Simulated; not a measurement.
CuCl₂:
```yaml
crystal:
  lattice:
    - [3.45323, 1.63475, 0.00000]
    - [-3.45323, 1.63475, 0.00000]
    - [-3.23188, 0.00000, 5.61023]
  atoms:
    - { symbol: Cu, position: [0.00000, 0.00000, 0.00000] }
    - { symbol: Cl, position: [0.50068, 0.49932, 0.24222] }
    - { symbol: Cl, position: [0.49932, 0.50068, 0.75778] }
```

Relaxed with r²SCAN+D4.

### Question
Map the electron localisation function on the plane through (0.000, 0.000, 0.000) spanned by u = [0, 0, 1] and v = [1, 1, 0] in lattice vectors, from r²SCAN+D4 (plane waves, PAW).

### Answer
x is the fraction of u, y of v (the angle between them is 90°; rows are the nearest grid lines); atoms in the plane: Cu at (0.00, 0.00), Cl at (0.24, 0.50), Cl at (0.76, 0.50).
```
|995211100000000000000000001112599|
|974211111110000000000011111112479|
|542111345443210000012344543111245|
|221124778776531000135677877421122|
|111258898888752000257888898852111|
|112589988899874000478998889985211|
|113789877899985101589998778987311|
|115788643689985101589986346887511|
|015788522589986101689985225887510|
|115788643689985101589986346887511|
|113789877899985101589998778987311|
|112589988899874000478998889985211|
|111258898888752000257888898852111|
|221124778776531000135677877421122|
|542111345443210000012344543111245|
|974211111110000000000011111112479|
|995211100000000000000000001112599|
```
Scale: ten equal steps from 0.004 (start of '0') to 0.931 (end of '9'), in the order '0123456789'; x runs from 0.000 to 1.00, y from 0.000 (bottom) to 1.00 (top).

The density is the valence pseudo-density with augmentation charge, so density and ELF within about 1 Å of a nucleus are not all-electron values.

Space group C2/m. The workflow started from an entry of the Crystallography Open Database (COD). Whether it is the stable phase at ambient conditions was not checked. Symmetry was held in the r²SCAN+D4 relaxation; its stability against distortions is not shown here. No spin polarisation was allowed.

Potentials: the later of the program's two PAW sets.
